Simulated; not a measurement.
A starting guess for Rh:

```
CELL_PARAMETERS angstrom
      0.00000     1.90000     1.90000
      1.90000     0.00000     1.90000
      1.90000     1.90000     0.00000
ATOMIC_POSITIONS crystal
  Rh 0.00000 0.00000 0.00000
```

Task: What pressure does the unnamed program at the PBE level (PAW) find here?

Result: 6.4 GPa.

Task: Cell and atoms are relaxed under the start's symmetry. What changes?

Result: The volume grows by 2.4 % and the energy changes by -6 meV/atom; space group Fm-3m. Structure at the end of this first relaxation, on a 15×15×15 k-mesh:
```
CELL_PARAMETERS angstrom
      0.00000     1.91498     1.91498
      1.91498     0.00000     1.91498
      1.91498     1.91498     0.00000
ATOMIC_POSITIONS crystal
  Rh 0.00000 0.00000 0.00000
```

The cell was relaxed with PBE under the symmetry of its start. The run is not spin-polarised.

Potentials: the earlier of the program's two PAW sets.
